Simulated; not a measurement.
Input:

Input:
```yaml
crystal:
  lattice:
    - [5.4416472169, 0.0, 0.0]
    - [-2.7208236085, 4.7126047283, 0.0]
    - [0.0, 0.0, 2.9740820061]
  atoms:
    - { symbol: B, position: [0.3333333333, 0.6666666667, 0.0] }
    - { symbol: B, position: [0.6666666667, 0.3333333333, 0.0] }
    - { symbol: Os, position: [0.5, 0.0, 0.5] }
    - { symbol: Os, position: [0.5, 0.5, 0.5] }
    - { symbol: Os, position: [0.0, 0.5, 0.5] }
    - { symbol: Lu, position: [0.0, 0.0, 0.0] }
kpoints:
  mp_grid: { grid: [9, 9, 14] }
  band_path:
    path:
      - [[0.0, 0.0, 0.0], [0.5, 0.0, 0.0], [0.3333333333, 0.3333333333, 0.0], [0.0, 0.0, 0.0], [0.0, 0.0, 0.5], [0.5, 0.0, 0.5], [0.3333333333, 0.3333333333, 0.5], [0.0, 0.0, 0.5]]  # Γ-M-K-Γ-A-L-H-A
      - [[0.5, 0.0, 0.5], [0.5, 0.0, 0.0]]  # L-M
      - [[0.3333333333, 0.3333333333, 0.5], [0.3333333333, 0.3333333333, 0.0]]  # H-K
    npoints: 12
basis: { xc_grid: 2 }
hamiltonian:
  xc: lda
  pseudopotentials: { kind: paw }
scf:
  n_extra_bands: 12
  convergence: { dr2_threshold: 0.0000000001 }
  occupations: { method: gaussian, width: 0.05 }
checkpoint: { write: metal.run }
output:
  forces: true
  stress: true
  eigenvalues: true
  cutoff_correction: 700 eV
  dos:
    e_range: [-15.0, 12.0]
    de: 0.05
    nscf_kmesh: { grid: [13, 13, 21] }
    projected: { site_lists: { cell: [B, Lu, Os] } }
```

Output (shortened):

```
Lu: projections on atomic orbitals take those of the free atom [Kr 4d10] 4f14 5s2 5p6 5d1 6s2, of charge +0.00 (hamiltonian.pseudopotentials.projection_atoms) …
Pseudopotential: B, paw, valence charge 3
Pseudopotential: Os, paw, valence charge 16
Pseudopotential: Lu, paw, valence charge 25
Functional definition: SPW92
Crystal: 6 atoms, lattice volume = 76.268 Å³
Basis set: ecut = 420 eV, 1491 PW (Γ), exchange–correlation on 80×80×40 points (8 copies of the dense FFT grid, shifted against one another)
Bands: 52, of which v1, the nominal top of the filled ones, is band 40 counted from 1 (39 counted from 0)
Symmetry: 24 space group operations
Space group: P6/mmm (ITA 191), of the structure as read, at distance tolerance 4.2e-5 Å
k-points: 96 of 1134
SCF iter   1: F=—  HF=-48149.941867 eV  |F-HF|=—  |Δ(HF+E_count)|=         —  Δρ=5.68e-3  dr2=2.58e-2  ethr=1.77e-3  ⟨swp⟩=6.0  Hψ=21361  notcnv=0  defer=51
preconditioner: auto → Kerker (q_TF=auto, 2.744 Å⁻¹)
SCF iter   2: F=—  HF=-48149.932106 eV  |F-HF|=—  |Δ(HF+E_count)|=   9.76e-3  Δρ=3.42e-3  dr2=1.16e-2  ethr=3.27e-5  ⟨swp⟩=2.5  Hψ=10648  notcnv=0  defer=312
SCF iter   3: F=—  HF=-48149.932059 eV  |F-HF|=—  |Δ(HF+E_count)|=   4.76e-5  Δρ=1.80e-3  dr2=4.08e-3  ethr=1.47e-5  ⟨swp⟩=2.5  Hψ=8228  notcnv=0  defer=312
SCF iter   4: F=—  HF=-48149.929372 eV  |F-HF|=—  |Δ(HF+E_count)|=   2.69e-3  Δρ=7.21e-4  dr2=4.95e-4  ethr=5.17e-6  ⟨swp⟩=3.0  Hψ=9429  notcnv=0  defer=312
SCF iter   5: F=—  HF=-48149.929290 eV  |F-HF|=—  |Δ(HF+E_count)|=   8.13e-5  Δρ=3.77e-4  dr2=1.36e-4  ethr=6.27e-7  ⟨swp⟩=2.0  Hψ=8517  notcnv=0  defer=413
SCF iter   6: F=—  HF=-48149.929264 eV  |F-HF|=—  |Δ(HF+E_count)|=   2.65e-5  Δρ=5.59e-5  dr2=1.65e-6  ethr=1.73e-7  ⟨swp⟩=2.1  Hψ=7892  notcnv=0  defer=413
SCF iter   7: F=—  HF=-48149.929271 eV  |F-HF|=—  |Δ(HF+E_count)|=   7.24e-6  Δρ=1.71e-5  dr2=9.67e-8  ethr=2.09e-9  ⟨swp⟩=2.3  Hψ=8923  notcnv=0  defer=413
SCF iter   8: F=—  HF=-48149.929271 eV  |F-HF|=—  |Δ(HF+E_count)|=   1.44e-8  Δρ=8.20e-6  dr2=1.73e-8  ethr=1.22e-10  ⟨swp⟩=2.3  Hψ=7976  notcnv=0  defer=413
SCF iter  11: F=-48149.929271 eV  HF=-48149.929271 eV  |F-HF|=7.28e-12  |Δ(HF+E_count)|=  7.28e-11  Δρ=7.27e-8  dr2=3.22e-12  ethr=1.00e-12  ⟨swp⟩=5.6  Hψ=20657  notcnv=0
SCF 1 converged in 11 iterations: F = -48149.929271 eV  dr2 = 3.22e-12
NSCF: frozen V_eff on 111 k-points
NSCF: frozen V_eff on 231 k-points
SCF converged after 11 iterations
Free energy (F): -48149.929271 eV
Harris-Foulkes:  -48149.929271 eV  (|F-HF|=7.28e-12)
Internal energy: -48149.925823 eV  (E = F + TS)
E sigma→0 (E₀):  -48149.927547 eV
Entropy (-TS):   -0.003448 eV (-0.575 meV/atom)
Estimated correction to a cutoff of 700 eV: -0.010617 eV
Fermi energy:    20.909901 eV
--- Per-component energies (eV) ---
  E_band       = -143.205953
  E_kinetic    = 2217.357195
  E_local      = -8977.908911  (includes V_loc(G=0)·N_el)
  E_nonlocal   = 627.728554
  E_hartree    = 3746.635920
  E_xc         = -1080.984506
  E_vxc        = -1192.683964  (∫ρ·V_xc dr)
  E_paw        = -33525.859254  (= ΣΔE_a)
  E_vpaw       = -310.970447  (= ΣTr[D̂ρ^β])
  E_aug_tail   = -0.000262  (compensation charges beyond the density's cutoff)
  E_ewald      = -11160.393064
  E_core_change = 3.498505  (= ΣΔE_core)
  E_smearing   = -0.003448  (= −TS)
  E_closure    = 0.000000  (closes the sum)
  Σ components = -48149.929271   (vs F -48149.929271, Δ=0.00e0)
  [band-id]    e_kinetic+e_local+e_nonlocal+2·e_hartree+e_vxc+e_vpaw+e_augmentation_tail = -143.205997   (vs E_band -143.205953, Δ=-4.33e-5)
--- Forces (eV/Å), atoms counted from 1 ---
  atom   1  B      0.00000000     0.00000000     0.00000000
  atom   2  B      0.00000000     0.00000000     0.00000000
  atom   3  Os     0.00000000     0.00000000     0.00000000
  atom   4  Os     0.00000000     0.00000000     0.00000000
  atom   5  Os     0.00000000     0.00000000     0.00000000
  atom   6  Lu     0.00000000     0.00000000     0.00000000
  max |Σ_I F_I| component: 9.25e-18 eV/Å
--- Stress (GPa, compression-positive) ---
       -0.006277       0.000000       0.000000
        0.000000      -0.006277       0.000000
        0.000000       0.000000      -0.014818
  P = ⅓ Tr σ = -0.0091 GPa (-0.091 kbar)
--- Band table (eV; the first three rows and the last of 96) ---
  k-point 0: bands = ["-65.0200", "-64.9711", "-64.9711", "-34.5750", "-25.1490", "-24.5805", "-24.5805", "-24.4157", "-24.3231", "-24.3231", "-24.1472", "-24.1472", "-23.9871", "-5.2731", "-5.2731", "-4.9303", "8.7506", "13.4858", "13.4858", "14.5880", …
  k-point 1: bands = ["-65.0195", "-64.9706", "-64.9706", "-34.5716", "-25.1475", "-24.5791", "-24.5791", "-24.4282", "-24.3349", "-24.3349", "-24.1462", "-24.1462", "-23.9862", "-5.2675", "-5.2675", "-4.9868", "8.8524", "13.6162", "13.6162", "13.9392", …
  k-point 2: bands = ["-65.0182", "-64.9693", "-64.9693", "-34.5621", "-25.1434", "-24.5751", "-24.5751", "-24.4630", "-24.3676", "-24.3676", "-24.1433", "-24.1433", "-23.9837", "-5.2517", "-5.2517", "-5.1422", "9.1469", "13.1592", "13.9907", "13.9907", …
  k-point 95: bands = ["-64.9860", "-64.9860", "-64.9616", "-34.5058", "-24.7999", "-24.7999", "-24.6106", "-24.6106", "-24.5564", "-24.4442", "-24.2393", "-24.0920", "-24.0920", "-5.9683", "-5.1504", "-5.1504", "12.2480", "12.2480", "13.9689", "13.9689", …
```

Cost: about 100 core-seconds (a rough figure) on shared cores.

The workflow started from an entry of the Crystallography Open Database (COD). Whether it is the stable phase at ambient conditions was not checked. The LDA relaxation kept the symmetry of its start; of distortions, only those at the zone centre were tested, and some modes there are weakly imaginary. No spin polarisation was allowed. Scalar-relativistic: spin–orbit coupling is off unless named, which matters more the heavier the elements.

Potentials: the later of the program's two PAW sets.

The program is a plane-wave DFT code.
